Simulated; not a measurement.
Rb2FeF4:
```
CELL_PARAMETERS angstrom
      2.99460    -6.73431     0.00000
      2.99460     6.73431     0.00000
      0.00000     0.00000     5.98924
ATOMIC_POSITIONS crystal
  Rb 0.35707 0.64293 0.00000
  Rb 0.64293 0.35707 0.00000
  Fe 0.00000 0.00000 0.00000
  F  0.14795 0.85205 0.00000
  F  0.85205 0.14795 0.00000
  F  0.25000 0.25000 0.75000
  F  0.75000 0.75000 0.75000
  Rb 0.85707 0.14293 0.50000
  Rb 0.14293 0.85707 0.50000
  Fe 0.50000 0.50000 0.50000
  F  0.64795 0.35205 0.50000
  F  0.35205 0.64795 0.50000
  F  0.75000 0.75000 0.25000
  F  0.25000 0.25000 0.25000
```
The run is spin-polarised; directions of the spins, atom by atom: 0 0 ↑ 0 0 0 0 0 0 ↓ 0 0 0 0.

Relaxed with r²SCAN. Special points in fractions of this cell's reciprocal vectors: Γ (0.000, 0.000, 0.000); Y (-0.500, 0.500, 0.000); C0 (-0.299, 0.701, 0.000); Σ0 (0.299, 0.299, 0.000); Z (0.000, 0.000, 0.500); A0 (0.299, 0.299, 0.500); E0 (-0.299, 0.701, 0.500); T (-0.500, 0.500, 0.500); S (0.000, 0.500, 0.000); R (0.000, 0.500, 0.500).

List the band energies nearest the valence-band maximum at these points for plane-wave PAW r²SCAN.

In eV from the valence-band maximum; about four levels below and three above (degenerate sets whole), none deeper than 8.9 eV; points with the same levels are listed once.

```tsv
k	below	above
Γ ↑	-2.42 -2.34 -2.33 -0.02	1.40 1.42 1.69
Y ↑	-2.43 -2.34 -2.33 -0.02	1.42 1.44 2.08
C0 ↑	-2.32 -2.27 -2.23 -0.04	1.41 1.43 2.21
Z ↑	-2.31 -2.26 -2.22 -0.04	1.39 1.42 2.23
A0 ↑	-2.51 -2.33 -2.19 0.00	1.43 1.44 2.33
T ↑	-2.32 -2.26 -2.20 -0.04	1.42 1.44 2.23
S ↑	-2.31 -2.26 -2.21 -0.04	1.41 1.42 2.24
R ↑	-2.53 -2.33 -2.18 0.00	1.44 1.44 2.34
```

Space group I4/mmm. The first step of the workflow began from a Materials Project structure, measured or hypothetical; the Crystallography Open Database copy checked does not list it. Its standing as an ambient phase is unchecked. The cell was relaxed with r²SCAN under the symmetry of its start, as lowered by the spin order; whether a distortion lowers the energy is not shown. The final state is antiferromagnetic, chosen from 5 collinear starts compared on coarse meshes (ties went to the first, and starts can fall back to one state), not a proven ground state. Other orbital occupations within this spin state were not tried. No Hubbard U is applied. Point labels and valley counts follow the cell and symmetry of the run, lower than the named group. Scalar-relativistic: spin–orbit coupling is off unless named, which matters more the heavier the elements.

Potentials: the later of the program's two PAW sets.
